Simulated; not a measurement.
Relaxation: PF3

Run with:

```bash
dft run input.yaml --threads 2 --pin off --max-ram 2560MiB --backend cpu --events-out ev --progress --plain --runs-dir out
```

input.yaml:

```yaml
crystal:
  lattice:
    - [2.426325, 4.202512, 0.0]
    - [-2.426325, 4.202512, 0.0]
    - [0.0, -2.801674, 4.575291]
  atoms:
    - { symbol: P, position: [0.0, 0.0, 0.0] }
    - { symbol: P, position: [0.5, 0.5, 0.5] }
    - { symbol: F, position: [0.908, 0.592, 0.75] }
    - { symbol: F, position: [0.25, 0.908, 0.75] }
    - { symbol: F, position: [0.592, 0.25, 0.75] }
    - { symbol: F, position: [0.092, 0.408, 0.25] }
    - { symbol: F, position: [0.75, 0.092, 0.25] }
    - { symbol: F, position: [0.408, 0.75, 0.25] }
  symmetry: { tolerance: 0.0003 }
kpoints:
  mp_grid: { grid: [6, 6, 6], shift: [0, 0, 0] }
magnetization:
  spin_polarized: false
scf:
  occupations: { method: fermi_dirac }
  lower_state_search: "off"
hamiltonian:
  pseudopotentials: { kind: paw }
  xc: pbe
basis:
  ecutwfc: 420
  fft_grid_basis: typed
relax:
  max_steps: 60
  cell: { p_target: 0.0 }
output:
  forces: true
  stress: true
  eigenvalues: true
  bader: true
  populations: true
  elf: true
  write_potential: true
  volumetric_format: npy
  dos:
    e_range: [-12, 8]
    de: 0.05
    projected: { site_lists: { F: [F], P: [P] } }
checkpoint:
  read: saved_state
```

Origin of the cell: a known structure type with other elements, at an estimated volume, so it need not be a known compound.

The smearing width isn't typed, so it takes its default of 0.1 eV.

The saved state is a converged single point of the same cell.

Steps («new basis» is an SCF on plane waves selected anew at the same cell):

| step | ΔF (meV/atom) | max force component (eV/Å) | P (GPa) | volume (Å³) | SCF iterations | step was |
| --- | --- | --- | --- | --- | --- | --- |
| 1 | 0.0 | 0.035 | 7.99 | 93.31 | 5 | accepted |
| 2 | -29.2 | 0.110 | 0.54 | 102.33 | 7 | accepted |
| 3 | -31.2 | 0.093 | -0.92 | 105.30 | 6 | accepted |
| 4 | -31.9 | 0.048 | -0.74 | 106.36 | 5 | accepted |
| 5 | -32.2 | 0.002 | 0.05 | 106.41 | 5 | accepted |
| 6 | -50.7 | 0.004 | 2.47 | 106.41 | 7 | new basis |
| 7 | -56.8 | 0.025 | 1.13 | 111.50 | 6 | accepted |
| 8 | -51.0 | 0.058 | -2.23 | 120.36 | 6 | accepted |
| 9 | -56.8 | 0.023 | 0.07 | 116.81 | 6 | accepted |
| 10 | -55.9 | 0.008 | 0.03 | 118.36 | 7 | accepted |
| 11 | -54.9 | 0.006 | -0.26 | 119.29 | 7 | accepted |
| 12 | -55.1 | 0.001 | 0.08 | 119.13 | 5 | accepted |
| 13 | -55.0 | 0.000 | 0.00 | 119.25 | 5 | accepted |
| 14 | -71.7 | 0.001 | 1.01 | 119.25 | 7 | new basis |
| 15 | -74.2 | 0.008 | -0.15 | 122.98 | 6 | accepted |
| 16 | -73.6 | 0.000 | -0.70 | 123.85 | 6 | rejected |
| 17 | -74.4 | 0.004 | -0.10 | 123.04 | 8 | accepted |
| 18 | -74.4 | 0.001 | -0.12 | 123.10 | 6 | accepted |
| 19 | -74.4 | 0.001 | -0.02 | 122.97 | 4 | accepted |
| 20 | -77.3 | 0.001 | 0.12 | 122.97 | 7 | new basis |
| 21 | -77.3 | 0.000 | 0.02 | 123.11 | 5 | accepted |
| 22 | -77.4 | 0.000 | 0.03 | 123.11 | 5 | new basis |
| 23 | -77.4 | 0.000 | 0.00 | 123.14 | 5 | accepted |
| 24 | -77.4 | 0.000 | 0.00 | 123.14 | 4 | new basis |

Step 1, with forces in eV/Å:

```xyz
8
Lattice="2.426 4.203 0.000 -2.426 4.203 0.000 0.000 -2.802 4.575" Properties=species:S:1:pos:R:3:forces:R:3 pbc="T T T" step=1
P     0.000    0.000    0.000    0.000    0.000    0.000
P     0.000    2.802    2.288    0.000    0.000    0.000
F     0.767    4.203    3.431   -0.035    0.000    0.000
F    -1.597    2.765    3.431    0.018   -0.030    0.000
F     0.830    1.437    3.431    0.018    0.030    0.000
F    -0.767    1.401    1.144    0.035    0.000    0.000
F     1.597    2.838    1.144   -0.018    0.030    0.000
F    -0.830    4.166    1.144   -0.018   -0.030    0.000
```

Step 2, with forces in eV/Å:

```xyz
8
Lattice="2.515 4.357 0.000 -2.515 4.357 0.000 0.000 -2.904 4.669" Properties=species:S:1:pos:R:3:forces:R:3 pbc="T T T" step=2
P     0.000    0.000    0.000    0.000    0.000    0.000
P     0.000    2.904    2.335    0.000    0.000    0.000
F     0.684    4.357    3.502   -0.110    0.000    0.000
F    -1.600    2.771    3.502    0.055   -0.095    0.000
F     0.916    1.586    3.502    0.055    0.095    0.000
F    -0.684    1.452    1.167    0.110    0.000    0.000
F     1.600    3.038    1.167   -0.055    0.095    0.000
F    -0.916    4.223    1.167   -0.055   -0.095    0.000
```

Step 3, with forces in eV/Å:

```xyz
8
Lattice="2.545 4.407 0.000 -2.545 4.407 0.000 0.000 -2.938 4.695" Properties=species:S:1:pos:R:3:forces:R:3 pbc="T T T" step=3
P     0.000    0.000    0.000    0.000    0.000    0.000
P     0.000    2.938    2.347    0.000    0.000    0.000
F     0.638    4.407    3.521   -0.093    0.000    0.000
F    -1.592    2.757    3.521    0.046   -0.080    0.000
F     0.953    1.651    3.521    0.046    0.080    0.000
F    -0.638    1.469    1.174    0.093    0.000    0.000
F     1.592    3.120    1.174   -0.046    0.080    0.000
F    -0.953    4.226    1.174   -0.046   -0.080    0.000
```

Step 4, with forces in eV/Å:

```xyz
8
Lattice="2.557 4.428 0.000 -2.557 4.428 0.000 0.000 -2.952 4.697" Properties=species:S:1:pos:R:3:forces:R:3 pbc="T T T" step=4
P     0.000    0.000    0.000    0.000    0.000    0.000
P     0.000    2.952    2.349    0.000    0.000    0.000
F     0.605    4.428    3.523   -0.048    0.000    0.000
F    -1.581    2.738    3.523    0.024   -0.041    0.000
F     0.976    1.690    3.523    0.024    0.041    0.000
F    -0.605    1.476    1.174    0.048    0.000    0.000
F     1.581    3.166    1.174   -0.024    0.041    0.000
F    -0.976    4.214    1.174   -0.024   -0.041    0.000
```

Step 6, with forces in eV/Å:

```xyz
8
Lattice="2.559 4.432 0.000 -2.559 4.432 0.000 0.000 -2.955 4.691" Properties=species:S:1:pos:R:3:forces:R:3 pbc="T T T" step=6
P     0.000    0.000    0.000    0.000    0.000    0.000
P     0.000    2.955    2.346    0.000    0.000    0.000
F     0.585    4.432    3.519   -0.004    0.000    0.000
F    -1.572    2.723    3.519    0.002   -0.004    0.000
F     0.987    1.709    3.519    0.002    0.004    0.000
F    -0.585    1.477    1.173    0.004    0.000    0.000
F     1.572    3.186    1.173   -0.002    0.004    0.000
F    -0.987    4.200    1.173   -0.002   -0.004    0.000
```

Step 7, with forces in eV/Å:

```xyz
8
Lattice="2.626 4.548 0.000 -2.626 4.548 0.000 0.000 -3.032 4.668" Properties=species:S:1:pos:R:3:forces:R:3 pbc="T T T" step=7
P     0.000    0.000    0.000    0.000    0.000    0.000
P     0.000    3.032    2.334    0.000    0.000    0.000
F     0.499    4.548    3.501   -0.025    0.000    0.000
F    -1.562    2.706    3.501    0.012   -0.021    0.000
F     1.063    1.842    3.501    0.012    0.021    0.000
F    -0.499    1.516    1.167    0.025    0.000    0.000
F     1.562    3.358    1.167   -0.012    0.021    0.000
F    -1.063    4.222    1.167   -0.012   -0.021    0.000
```

Step 8, with forces in eV/Å:

```xyz
8
Lattice="2.734 4.735 0.000 -2.734 4.735 0.000 0.000 -3.157 4.649" Properties=species:S:1:pos:R:3:forces:R:3 pbc="T T T" step=8
P     0.000    0.000    0.000    0.000    0.000    0.000
P     0.000    3.157    2.324    0.000    0.000    0.000
F     0.315    4.735    3.487   -0.058    0.000    0.000
F    -1.524    2.640    3.487    0.029   -0.050    0.000
F     1.209    2.095    3.487    0.029    0.050    0.000
F    -0.315    1.578    1.162    0.058    0.000    0.000
F     1.524    3.673    1.162   -0.029    0.050    0.000
F    -1.209    4.219    1.162   -0.029   -0.050    0.000
```

Step 9, with forces in eV/Å:

```xyz
8
Lattice="2.685 4.650 0.000 -2.685 4.650 0.000 0.000 -3.100 4.678" Properties=species:S:1:pos:R:3:forces:R:3 pbc="T T T" step=9
P     0.000    0.000    0.000    0.000    0.000    0.000
P     0.000    3.100    2.339    0.000    0.000    0.000
F     0.371    4.650    3.508   -0.023    0.000    0.000
F    -1.528    2.647    3.508    0.011   -0.020    0.000
F     1.157    2.004    3.508    0.011    0.020    0.000
F    -0.371    1.550    1.169    0.023    0.000    0.000
F     1.528    3.554    1.169   -0.011    0.020    0.000
F    -1.157    4.197    1.169   -0.011   -0.020    0.000
```

Step 11, with forces in eV/Å:

```xyz
8
Lattice="2.711 4.695 0.000 -2.711 4.695 0.000 0.000 -3.130 4.686" Properties=species:S:1:pos:R:3:forces:R:3 pbc="T T T" step=11
P     0.000    0.000    0.000    0.000    0.000    0.000
P     0.000    3.130    2.343    0.000    0.000    0.000
F     0.263    4.695    3.514   -0.006    0.000    0.000
F    -1.487    2.576    3.514    0.003   -0.005    0.000
F     1.224    2.120    3.514    0.003    0.005    0.000
F    -0.263    1.565    1.171    0.006    0.000    0.000
F     1.487    3.685    1.171   -0.003    0.005    0.000
F    -1.224    4.141    1.171   -0.003   -0.005    0.000
```

Step 14, with forces in eV/Å:

```xyz
8
Lattice="2.713 4.698 0.000 -2.713 4.698 0.000 0.000 -3.132 4.679" Properties=species:S:1:pos:R:3:forces:R:3 pbc="T T T" step=14
P     0.000    0.000    0.000    0.000    0.000    0.000
P     0.000    3.132    2.339    0.000    0.000    0.000
F     0.249    4.698    3.509   -0.001    0.000    0.000
F    -1.481    2.565    3.509    0.001   -0.001    0.000
F     1.232    2.134    3.509    0.001    0.001    0.000
F    -0.249    1.566    1.170    0.001    0.000    0.000
F     1.481    3.700    1.170   -0.001    0.001    0.000
F    -1.232    4.131    1.170   -0.001   -0.001    0.000
```

Step 15, with forces in eV/Å:

```xyz
8
Lattice="2.773 4.803 0.000 -2.773 4.803 0.000 0.000 -3.202 4.618" Properties=species:S:1:pos:R:3:forces:R:3 pbc="T T T" step=15
P     0.000    0.000    0.000    0.000    0.000    0.000
P     0.000    3.202    2.309    0.000    0.000    0.000
F     0.068    4.803    3.463   -0.008    0.000    0.000
F    -1.420    2.460    3.463    0.004   -0.007    0.000
F     1.352    2.342    3.463    0.004    0.007    0.000
F    -0.068    1.601    1.154    0.008    0.000    0.000
F     1.420    3.943    1.154   -0.004    0.007    0.000
F    -1.352    4.061    1.154   -0.004   -0.007    0.000
```

Step 17, with forces in eV/Å:

```xyz
8
Lattice="2.778 4.812 0.000 -2.778 4.812 0.000 0.000 -3.208 4.603" Properties=species:S:1:pos:R:3:forces:R:3 pbc="T T T" step=17
P     0.000    0.000    0.000    0.000    0.000    0.000
P     0.000    3.208    2.301    0.000    0.000    0.000
F     0.033    4.812    3.452   -0.004    0.000    0.000
F    -1.406    2.435    3.452    0.002   -0.003    0.000
F     1.372    2.377    3.452    0.002    0.003    0.000
F    -0.033    1.604    1.151    0.004    0.000    0.000
F     1.406    3.981    1.151   -0.002    0.003    0.000
F    -1.372    4.039    1.151   -0.002   -0.003    0.000
```

Step 18, with forces in eV/Å:

```xyz
8
Lattice="2.781 4.816 0.000 -2.781 4.816 0.000 0.000 -3.211 4.596" Properties=species:S:1:pos:R:3:forces:R:3 pbc="T T T" step=18
P     0.000    0.000    0.000    0.000    0.000    0.000
P     0.000    3.211    2.298    0.000    0.000    0.000
F     0.004    4.816    3.447   -0.001    0.000    0.000
F    -1.392    2.412    3.447    0.000    0.000    0.000
F     1.388    2.404    3.447    0.000    0.000    0.000
F    -0.004    1.605    1.149    0.001    0.000    0.000
F     1.392    4.010    1.149    0.000    0.000    0.000
F    -1.388    4.017    1.149    0.000    0.000    0.000
```

Step 20, with forces in eV/Å:

```xyz
8
Lattice="2.780 4.815 0.000 -2.780 4.815 0.000 0.000 -3.210 4.594" Properties=species:S:1:pos:R:3:forces:R:3 pbc="T T T" step=20
P     0.000    0.000    0.000    0.000    0.000    0.000
P     0.000    3.210    2.297    0.000    0.000    0.000
F     0.005    4.815    3.445   -0.001    0.000    0.000
F    -1.392    2.411    3.445    0.000    0.000    0.000
F     1.388    2.403    3.445    0.000    0.000    0.000
F    -0.005    1.605    1.148    0.001    0.000    0.000
F     1.392    4.008    1.148    0.000    0.000    0.000
F    -1.388    4.016    1.148    0.000    0.000    0.000
```

Step 24, with forces in eV/Å:

```xyz
8
Lattice="2.791 4.835 0.000 -2.791 4.835 0.000 0.000 -3.223 4.562" Properties=species:S:1:pos:R:3:forces:R:3 pbc="T T T" step=24
P     0.000    0.000    0.000    0.000    0.000    0.000
P     0.000    3.223    2.281    0.000    0.000    0.000
F     0.001    4.835    3.422    0.000    0.000    0.000
F    -1.396    2.418    3.422    0.000    0.000    0.000
F     1.395    2.416    3.422    0.000    0.000    0.000
F    -0.001    1.612    1.141    0.000    0.000    0.000
F     1.396    4.028    1.141    0.000    0.000    0.000
F    -1.395    4.030    1.141    0.000    0.000    0.000
```

* Free energy lowered by: 77.4 meV/atom
* Volume change: 31.97 %
* Final pressure: 0.00 GPa
* Relaxation steps listed: 24
* Formation energy (elements under the same functional, gases as molecules, uncorrected): -1.721 eV/atom

Caveats: no dispersion correction, so spacings can come out too large where layers or molecules are weakly bound; no spin, though holes on the anions or broken bonds may carry moments; the relaxation held the start's symmetry, so the end may be a saddle point.

The run took 2.2 min on 2 threads of Arm Neoverse V1, on a shared host, peak memory 0.45 GiB, from a saved density.
